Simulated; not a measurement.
BP in space group P6_3/mmc (No. 194; B on 2c, P on 2d) under volume change, DFT-LDA with PAW potentials, shape and atoms relaxed at each volume.

```json
[
 {"V (Å³/atom)": "15.685", "E − E(relaxed) (meV/atom)": "6.2", "P (GPa)": "1.44", "gap on the k-mesh (eV)": "0.46"},
 {"V (Å³/atom)": "16.202", "E − E(relaxed) (meV/atom)": "2.5", "P (GPa)": "0.86", "gap on the k-mesh (eV)": "0.44"},
 {"V (Å³/atom)": "16.719", "E − E(relaxed) (meV/atom)": "0.6", "P (GPa)": "0.41", "gap on the k-mesh (eV)": "0.51"},
 {"V (Å³/atom)": "17.236", "E − E(relaxed) (meV/atom)": "0.0", "P (GPa)": "-0.01", "gap on the k-mesh (eV)": "0.57"},
 {"V (Å³/atom)": "17.754", "E − E(relaxed) (meV/atom)": "0.5", "P (GPa)": "-0.30", "gap on the k-mesh (eV)": "0.66"},
 {"V (Å³/atom)": "18.271", "E − E(relaxed) (meV/atom)": "1.8", "P (GPa)": "-0.49", "gap on the k-mesh (eV)": "0.76"},
 {"V (Å³/atom)": "18.788", "E − E(relaxed) (meV/atom)": "3.6", "P (GPa)": "-0.62", "gap on the k-mesh (eV)": "0.87"}
]
```

Problem. What does a third-order Birch–Murnaghan fit give for V₀, B₀ and B′?

Solution. V₀ = 17.25 Å³/atom, B₀ = 10.6 GPa, B′ = 8.0.

The start of the workflow was typed in or built on a structure type; neither database checked (COD, Materials Project) lists it. It is not the phase usual at ambient conditions (space group No. 216). The LDA relaxation kept the symmetry of its start; phonons show weakly imaginary modes. A crystal of weakly bound layers computed without a dispersion correction: the cell and the soft elastic constants depend strongly on that.

Potentials: the later of the program's two PAW sets.
